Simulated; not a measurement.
Starting cell, Ca₃SnO (anti-perovskite):

```
CELL_PARAMETERS angstrom
      9.41156     0.00000     0.00000
      0.00000     4.70578     0.00000
      0.00000     0.00000     4.70578
ATOMIC_POSITIONS crystal
  Ca 0.25000 0.00000 0.50000
  Ca 0.75000 0.00000 0.50000
  Ca 0.00000 0.50000 0.50000
  Ca 0.50000 0.50000 0.50000
  Ca 0.25000 0.50000 0.00000
  Ca 0.75000 0.50000 0.00000
  Sn 0.00000 0.00000 0.00000
  Sn 0.50000 0.00000 0.00000
  O  0.25000 0.50000 0.50000
  O  0.75000 0.50000 0.50000
```

A phonon eigenvector at X = (0.5, 0.0, 0.0) is frozen into this cell: atom i moves by Q times the vector below, so Q is the largest atomic displacement, in Å. The cell is held. (q is in reciprocal vectors of the primitive cell; the cell shown is doubled to hold the pattern.)

```
atom       x      y      z
----  ------  -----  -----
Ca1   -1.000  0.000  0.000
Ca2    1.000  0.000  0.000
Ca5   -1.000  0.000  0.000
Ca6    1.000  0.000  0.000
O9    -0.732  0.000  0.000
O10    0.732  0.000  0.000
```

Atoms not listed stay in place.

Method: LDA (plane waves to 420 eV, PAW, scalar-relativistic). k mesh 5×10×10 (Γ-centred), Fermi-Dirac smearing 0.05 eV. The energy includes the smearing's −TS. With partly filled bands, energies and forces of such displacements shift with the k mesh and the smearing. At this level the bands of Ca3SnO touch or barely overlap. Ca3SnO was relaxed with its symmetry unable to fall. ΔE is measured from the undisplaced structure. The last digit holds for this mesh only.

```tsv
Q (Å)	ΔE (meV/cell)
-0.180	393.7
-0.150	272.5
-0.120	174.0
-0.090	97.7
-0.060	withheld
-0.030	10.8
0.000	0.0
0.030	10.8
0.060	withheld
0.090	97.7
0.120	174.0
0.150	272.5
0.180	393.7
```

Problem. Fit an even polynomial form (powers 2, 4) to the given rows and predict ΔE at Q = 0.060.

Solution. Least squares on the 11 given rows: ΔE = (12030)·Q² + (3813)·Q⁴, in meV/cell with Q in Å; root-mean-square residual 0.06 meV/cell. At 0.060 the fit gives 43.4 meV/cell; the calculation gives 43.3 meV/cell, so the interpolation is off by 0.1 (+0.2 %). The quadratic term alone would give 43.3 meV/cell.

(A displaced cell: forces are minus the slopes of the energy, force constants its curvatures, and phonons follow from these.)
